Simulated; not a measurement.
Unnamed-code input:

Unnamed-code input:
```yaml
crystal:
  lattice:
    - [3.6325491803, 0.0, 0.0]
    - [0.0, 3.6325491803, 0.0]
    - [0.0, 0.0, 3.6325491803]
  atoms:
    - { symbol: Al, position: [0.0, 0.0, 0.0] }
    - { symbol: Cu, position: [0.5, 0.5, 0.0] }
    - { symbol: Cu, position: [0.0, 0.5, 0.5] }
    - { symbol: Cu, position: [0.5, 0.0, 0.5] }
kpoints:
  mp_grid: { grid: [11, 11, 11] }
  band_path:
    path:
      - [[0.0, 0.0, 0.0], [0.0, 0.5, 0.0], [0.5, 0.5, 0.0], [0.0, 0.0, 0.0], [0.5, 0.5, 0.5], [0.0, 0.5, 0.0]]  # Γ-X-M-Γ-R-X
      - [[0.5, 0.5, 0.5], [0.5, 0.5, 0.0]]  # R-M
    npoints: 18
basis: { xc_grid: 2 }
hamiltonian:
  xc: pbesol
  pseudopotentials: { kind: paw }
scf:
  n_extra_bands: 8
  convergence: { dr2_threshold: 0.0000000001 }
  occupations: { method: gaussian, width: 0.1 }
checkpoint: { write: metal.run }
output:
  forces: true
  stress: true
  eigenvalues: true
  cutoff_correction: 700 eV
  dos:
    e_range: [-15.0, 12.0]
    de: 0.05
    nscf_kmesh: { grid: [17, 17, 17] }
    projected: { site_lists: { cell: [Al, Cu] } }
```

Output (shortened):

```
Pseudopotentials: kind: paw
Pseudopotential: Al, paw, valence charge 3
Pseudopotential: Cu, paw, valence charge 19
Functional definition: PBEsol
Crystal: 4 atoms, lattice volume = 47.933 Å³
Basis set: ecut = 420 eV, 925 PW (Γ), exchange–correlation on 50×50×50 points (8 copies of the dense FFT grid, shifted against one another)
Bands: 38, of which v1, the nominal top of the filled ones, is band 30 counted from 1 (29 counted from 0)
Symmetry: 48 space group operations
Space group: Pm-3m (ITA 221), of the structure as read, at distance tolerance 3.6e-5 Å
k-points: 56 of 1331
PAW frozen core: Al, regenerated for the run's functional, and the local potential with it
PAW frozen core: Cu, regenerated for the run's functional, and the local potential with it
Initial wavefunctions: pseudopotential atomic-orbital guess
Eigensolver: davidson
Functional: x = pbesol(κ = 0.804, μ = 0.12345679012345678), c = pbesol(β = 0.046)
SCF iter   1: F=—  HF=-20291.649355 eV  |F-HF|=—  |Δ(HF+E_count)|=         —  Δρ=1.30e-2  dr2=3.95e-2  ethr=1.77e-3  ⟨swp⟩=5.2  Hψ=7948  notcnv=0  defer=31
all-band conjugate gradients solve this SCF's bands
preconditioner: auto → Kerker (q_TF=auto, 2.832 Å⁻¹)
SCF iter   2: F=—  HF=-20291.639750 eV  |F-HF|=—  |Δ(HF+E_count)|=   9.61e-3  Δρ=9.69e-4  dr2=2.48e-4  ethr=6.59e-5  ⟨swp⟩=2.0  Hψ=3761  notcnv=0  defer=103
SCF iter   3: F=—  HF=-20291.639387 eV  |F-HF|=—  |Δ(HF+E_count)|=   3.62e-4  Δρ=1.27e-3  dr2=3.86e-4  ethr=4.14e-7  ⟨swp⟩=2.0  Hψ=3570  notcnv=0  defer=103
SCF iter   4: F=—  HF=-20291.639247 eV  |F-HF|=—  |Δ(HF+E_count)|=   1.41e-4  Δρ=3.26e-4  dr2=3.27e-5  ethr=4.14e-7  ⟨swp⟩=2.5  Hψ=2940  notcnv=0  defer=103
SCF iter   5: F=—  HF=-20291.639224 eV  |F-HF|=—  |Δ(HF+E_count)|=   2.30e-5  Δρ=8.62e-5  dr2=4.97e-6  ethr=5.45e-8  ⟨swp⟩=2.4  Hψ=2913  notcnv=0  defer=103
SCF iter   6: F=—  HF=-20291.639220 eV  |F-HF|=—  |Δ(HF+E_count)|=   3.80e-6  Δρ=2.53e-5  dr2=4.50e-7  ethr=8.28e-9  ⟨swp⟩=2.0  Hψ=2748  notcnv=0  defer=103
SCF iter   7: F=—  HF=-20291.639220 eV  |F-HF|=—  |Δ(HF+E_count)|=   3.01e-7  Δρ=3.77e-6  dr2=8.79e-9  ethr=7.51e-10  ⟨swp⟩=2.0  Hψ=2990  notcnv=0  defer=103
SCF iter   8: F=—  HF=-20291.639220 eV  |F-HF|=—  |Δ(HF+E_count)|=   6.09e-9  Δρ=9.21e-7  dr2=4.04e-10  ethr=1.47e-11  ⟨swp⟩=2.2  Hψ=3038  notcnv=0  defer=103
SCF iter   9: F=-20291.639220 eV  HF=-20291.639220 eV  |F-HF|=0.00e0  |Δ(HF+E_count)|=  1.75e-10  Δρ=1.37e-7  dr2=9.30e-12  ethr=1.00e-12  ⟨swp⟩=7.9  Hψ=9600  notcnv=0
SCF 1 converged in 9 iterations: F = -20291.639220 eV  dr2 = 9.30e-12
NSCF: frozen V_eff on 110 k-points
NSCF: frozen V_eff on 165 k-points
SCF converged after 9 iterations
Free energy (F): -20291.639220 eV
Harris-Foulkes:  -20291.639220 eV  (|F-HF|=0.00e0)
Internal energy: -20291.632138 eV  (E = F + TS)
E sigma→0 (E₀):  -20291.635679 eV
Entropy (-TS):   -0.007081 eV (-1.770 meV/atom)
Estimated correction to a cutoff of 700 eV: -0.008539 eV
Fermi energy:    15.362492 eV
--- Per-component energies (eV) ---
  E_band       = -1152.944766
  E_kinetic    = 926.467951
  E_local      = -13910.462646  (includes V_loc(G=0)·N_el)
  E_nonlocal   = 1180.015573
  E_hartree    = 6187.218498
  E_xc         = -309.155165
  E_vxc        = -378.866944  (∫ρ·V_xc dr)
  E_paw        = -5329.697989  (= ΣΔE_a)
  E_vpaw       = -1344.536381  (= ΣTr[D̂ρ^β])
  E_aug_tail   = 0.000717  (compensation charges beyond the density's cutoff)
  E_ewald      = -9036.656821
  E_core_change = 0.637746  (= ΣΔE_core)
  E_smearing   = -0.007081  (= −TS)
  E_closure    =  0.000000  (closes the sum)
  Σ components = -20291.639220   (vs F -20291.639220, Δ=0.00e0)
  [band-id]    e_kinetic+e_local+e_nonlocal+2·e_hartree+e_vxc+e_vpaw+e_augmentation_tail = -1152.944736   (vs E_band -1152.944766, Δ=3.05e-5)
--- Forces (eV/Å), atoms counted from 1 ---
  atom   1  Al     0.00000000     0.00000000     0.00000000
  atom   2  Cu     0.00000000     0.00000000     0.00000000
  atom   3  Cu     0.00000000     0.00000000     0.00000000
  atom   4  Cu     0.00000000     0.00000000     0.00000000
  max |Σ_I F_I| component: 0.0 eV/Å
--- Stress (GPa, compression-positive) ---
       -0.000972       0.000000       0.000000
        0.000000      -0.000972       0.000000
        0.000000       0.000000      -0.000972
  P = ⅓ Tr σ = -0.0010 GPa (-0.010 kbar)
  The stress holds the Pulay correction. Without it, at fixed plane waves, as pw.x and ABINIT print it: P = -0.0882 GPa
  The stress includes an estimate of the error left by incomplete SCF convergence (largest component 0.0000 GPa).
--- Band table (eV; the first three rows and the last of 56) ---
  k-point 0: bands = ["-97.4420", "-97.4290", "-97.4290", "-55.0046", "-55.0046", "-55.0046", "-54.9858", "-54.9858", "-54.9858", "-54.8664", "-54.8664", "-54.8664", "4.6323", "9.9569", "10.5396", "10.5396", "10.8180", "10.8180", "10.8180", "12.2466", "12.2466", "12.2466", "12.9015", "12.9015", "13.1354", "13.3757", "13.3757", "13.3757", "15.0628", "15.0628", "15.0628", "19.7913", "19.7913", "20.5235", "25.9016", "25.9016", "25.9016", "27.2111"]
  k-point 1: bands = ["-97.4417", "-97.4293", "-97.4290", "-55.0040", "-55.0040", "-55.0039", "-54.9860", "-54.9860", "-54.9859", "-54.8672", "-54.8668", "-54.8668", "4.7288", "9.9826", "10.4961", "10.5918", "10.8319", "10.8319", "10.8371", "12.2164", "12.2164", "12.2270", "12.8632", "12.9024", "13.1076", "13.2383", "13.2383", "13.3758", "14.5396", "15.3085", "15.3085", "19.8095", "20.1318", "20.9554", "25.3422", "25.3422", "25.5645", "26.6870"]
  k-point 2: bands = ["-97.4410", "-97.4300", "-97.4291", "-55.0025", "-55.0025", "-55.0022", "-54.9866", "-54.9866", "-54.9860", "-54.8692", "-54.8677", "-54.8677", "5.0164", "9.9919", "10.3792", "10.7410", "10.8719", "10.8719", "10.8913", "12.1332", "12.1332", "12.1715", "12.7410", "12.9009", "12.9692", "12.9692", "13.0288", "13.3759", "13.5719", "15.9014", "15.9014", "19.8651", "20.3693", "22.4603", "23.9457", "23.9457", "24.8134", "25.6070"]
  k-point 55: bands = ["-97.4335", "-97.4333", "-97.4333", "-55.0197", "-55.0195", "-55.0195", "-54.9625", "-54.9625", "-54.9623", "-54.9328", "-54.8477", "-54.8477", "8.9103", "10.1362", "10.2586", "10.2586", "11.7271", "11.7271", "11.7741", "11.9893", "12.1186", "12.1186", "12.3933", "12.3933", "12.5738", "12.6070", "12.6070", "13.2037", "13.3483", "13.3483", "13.7507", "16.9137", "17.2282", "17.2282", "17.6720", "31.1883", "31.1883", "32.7213"]
  band table: 38 of 38 bands, residual norms ≤ 1.0e-3 eV
```

Cost: roughly 21 core-seconds on shared cores.

The first step of the workflow began from a Materials Project structure, measured or hypothetical; the Crystallography Open Database copy checked does not list it. With Al and Cu taken as one species the cell has the higher symmetry Fm-3m, so it may be an ordered model of a mixed-site phase. Whether it is the stable phase at ambient conditions was not checked. The cell was relaxed with PBEsol under the symmetry of its start; of distortions, only those at the zone centre were tested. The run is not spin-polarised.

Potentials: the later of the program's two PAW sets.

The unnamed code is a plane-wave DFT program.
